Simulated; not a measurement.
Monolayer Bi2Se3 (quintuple layer, P-3m1 in the vacuum cell, 5 atoms) under equal strain ε along x and y, atoms relaxed, r²SCAN+D4 (plane waves, PAW). Strained cells keep size and symmetry, so buckling is not allowed; words on stability below refer to the unstrained layer.

| ε (%) | tension xx (N/m) | gap on the k-mesh (eV) |
|---|---|---|
| -4 | -4.24 | 1.52 |
| -2 | -1.96 | 1.40 |
| 0 | 0.00 | 1.22 |
| 2 | 1.69 | 1.02 |
| 4 | ? | ? |

### Question
Fit the shown tensions and predict the withheld one.

### Answer
A parabola gives σ = 0.01 + 91.4ε + (-369)ε² N/m, whose slope estimates C11 + C12. At ε = 0.04 that is 3.08 N/m. The run itself gave 3.14 N/m.

### Question
Do the same for the gap, with a straight line.

### Answer
E_g = 1.21 + (-8.40)ε eV gives 0.87 eV. The run gave 0.84 eV.

A layer that has been made, often on a substrate. The r²SCAN+D4 relaxation kept the symmetry of its start; whether a distortion lowers the energy is not shown. Spin–orbit coupling is left out wherever it is not named.

Potentials: the later of the program's two PAW sets.
